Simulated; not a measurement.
**How far is this TaTiGe4 from the hull?**

All numbers below come from DFT PBE, scalar-relativistic, plane waves, PAW. Settings: cutoff 420 eV, Γ-centred meshes spaced at most about 0.3 Å⁻¹, and about 0.25 Å⁻¹ or finer for metals (2π included), Gaussian smearing. No spin polarisation.

The zero of energy is the elements' standard structures at the same level; no fitted shifts are applied.

These are static total energies at zero pressure. For metals, differences of a few meV/atom aren't resolved. These runs have no spin–orbit coupling, which can matter for Ta.

The competitors are the elements and 11 reference phases of this chemical system (from databases or known types, among them Ta3Ge, Ta5Ge3, TaGe2, TaTi, TaTi3, Ti3Ge, Ti5Ge3, Ti5Ge4), relaxed at the same level; other known phases may be missing.

The candidate was reached from: Ti/Ta ordered on a cell of TiGe2.

```yaml
crystal:
  lattice:
    - [0.00000, 4.35068, 4.43434]
    - [2.53549, 0.00000, 4.43434]
    - [2.53549, 4.35068, 0.00000]
  atoms:
    - { symbol: Ti, position: [0.50000, 0.50000, 0.50000] }
    - { symbol: Ta, position: [0.75000, 0.75000, 0.75000] }
    - { symbol: Ge, position: [0.08369, 0.41631, 0.08369] }
    - { symbol: Ge, position: [0.16180, 0.83820, 0.16180] }
    - { symbol: Ge, position: [0.83820, 0.16180, 0.83820] }
    - { symbol: Ge, position: [0.41631, 0.08369, 0.41631] }
```

The lowest competing mixture at this composition:

```json
{"phase": "TaGe2", "space group": "P6_222 (No. 180)", "source": "COD", "share of atoms": "0.5000", "ΔE_f (eV/atom)": "-0.223"}
{"phase": "TiGe2", "space group": "Fddd (No. 70)", "source": "COD", "share of atoms": "0.5000", "ΔE_f (eV/atom)": "-0.424"}
```

Task: What are the hull's energy here, the candidate's formation energy and its margin?

Result: The hull lies at -0.324 eV/atom, the weighted sum of the last column. The candidate has -0.314 eV/atom, which is 10 meV/atom above it (9 meV/atom from unrounded values). The candidate matches no cell in the subsets of the Crystallography Open Database and the Materials Project at hand. Such a margin is small enough for a metastable phase. Checks: no imaginary mode on a 2×2×2 q mesh.
